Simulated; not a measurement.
Li₂Se:
```yaml
crystal:
  lattice:
    - [0.00000, 2.97239, 2.97239]
    - [2.97239, 0.00000, 2.97239]
    - [2.97239, 2.97239, 0.00000]
  atoms:
    - { symbol: Li, position: [0.25000, 0.25000, 0.25000] }
    - { symbol: Li, position: [0.75000, 0.75000, 0.75000] }
    - { symbol: Se, position: [0.00000, 0.00000, 0.00000] }
```

x, y and z are the axes in which the lattice vectors are written.

### Question
Give the high-frequency dielectric tensor and the Born effective charge tensors of the independent atoms from DFPT, plane-wave PAW PBEsol.

### Answer

ε∞:
```
4.42  0.00  0.00
0.00  4.42  0.00
0.00  0.00  4.42
```
Z* of atom 1 (Li), rows: field, columns: displacement, in e:
```
0.94  0.00  0.00
0.00  0.94  0.00
0.00  0.00  0.94
```
Z* of atom 3 (Se), rows: field, columns: displacement, in e:
```
-1.88   0.00   0.00
 0.00  -1.88   0.00
 0.00   0.00  -1.88
```

Space group Fm-3m (anti-fluorite). Symmetry was held in the PBEsol relaxation. Scalar-relativistic: spin–orbit coupling is off unless named, which matters more the heavier the elements.

Potentials: the later of the program's two PAW sets.
